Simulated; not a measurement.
LiTaO$_{3}$:
```xyz
5
Lattice="3.9196 0.0000 0.0000 0.0000 3.9196 0.0000 0.0000 0.0000 3.9992" Properties=species:S:1:pos:R:3 pbc="T T T"
Ta     1.9598     1.9598     1.6341
Li     0.0000     0.0000     0.6024
O      1.9598     1.9598     3.4653
O      1.9598     0.0000     1.3602
O      0.0000     1.9598     1.3602
```

PBEsol (plane waves, PAW) gives a gap of 2.21 eV without spin–orbit coupling, maximum at R, minimum at Γ.

**Question.** What happens when spin–orbit coupling is switched on?

**Answer.** The gap decreases by 0.02 eV, to 2.19 eV; maximum at A, minimum at Γ.

**Question.** Give the electron effective mass with spin–orbit coupling.

**Answer.** 0.32, 0.32, 10 mₑ (principal values).

**Question.** Give the hole effective mass with spin–orbit coupling.

**Answer.** 1.2, 2.1, 2.2 mₑ (principal values).

Space group P4mm. The start of the workflow was typed in or built on a structure type; neither database checked (COD, Materials Project) lists it. It is not the phase usual at ambient conditions (space group No. 161). The cell was relaxed with PBEsol under the symmetry of its start; of distortions, only those at the zone centre were tested. No spin polarisation was allowed.

Potentials: the earlier of the program's two PAW sets. The files were generated under PBE; for other functionals the program regenerates the frozen cores, and for LDA and PBEsol the local potential too.
